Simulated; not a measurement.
## BIr: computed properties

All numbers below come from DFT PBE, scalar-relativistic, plane waves, PAW.

Cutoff 420 eV; k points 20×20×20 on the computed 2-atom cell (Γ-centred); Gaussian smearing, width 0.10 eV; no spin polarisation.

The structure is relaxed at this level of theory with its symmetry kept, and needn't be the ground state of this composition.

```
B Ir
1.0
     2.73593    0.00000    0.00000
     0.00000    2.73593    0.00000
     0.00000    0.00000    2.73593
B Ir
1 1
Direct
  0.50000 0.50000 0.50000
  0.00000 0.00000 0.00000
```

| Property | Result |
| --- | --- |
| Space group | Pm-3m (No. 221) |
| Volume per atom | 10.24 Å³ |
| Formation energy from the elements' standard states (uncorrected) | +0.156 eV/atom |
| Kohn–Sham band gap | none (metal) |
| Density of states at the Fermi level | 0.3 states/eV per cell |
| Orbital (Löwdin) character within 0.5 eV of the Fermi level | Ir 5d 50 %, B 2p 26 %, B 2s 19 % |
| Bader charge by site (e) | B (1 in the cell) 0.24, Ir (1 in the cell) -0.24 |

Spin-orbit coupling is left out, which matters for the bands of heavy elements.

The cell was found from a structure generator's guess, not taken from experiment. Löwdin shares on free-atom orbitals overweight diffuse shells.

Wall times with 2 atoms in the input, where recorded: PBE cell relaxation, 19 s; PBE single point, 27 s. They ran on one thread of Arm Neoverse V1. Launch command: `dft run input.yaml --threads 1 --pin off --max-ram 2048MiB --backend cpu --events-out ev --progress --plain --runs-dir out`. Each time covers all that its run computed. The hosts were shared with other jobs. The program was a development build.
